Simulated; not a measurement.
Values for one crystal, relaxed and computed with PBE (plane waves, PAW); other levels are named.

| Property | Result |
|---|---|
| Volume per atom | 10.50 Å³ |
| Band gap | 1.37 eV (indirect) |
| Pressure derivative B′ | 3.9 |
| Hole effective mass without spin–orbit coupling (which would split the edge and change the masses), band 1 of 3 at the edge | 0.59 along [100], 14 along [110], 1.6 along [111] (mₑ) |
| Electron effective mass | 0.23, 0.23, 0.68 mₑ (principal values) |
| Smallest direct gap on the standard path | 4.53 eV |
| Valence-band maximum | at Γ |

### Question
Which of these materials gives this?
A. SiC, zinc blende
B. BeS, zinc blende
C. K2S, anti-fluorite
D. MnS, nearly rock salt

### Answer
A, SiC, zinc blende

Space group F-43m (zinc blende). Symmetry was held in the PBE relaxation.

Potentials: the later of the program's two PAW sets.
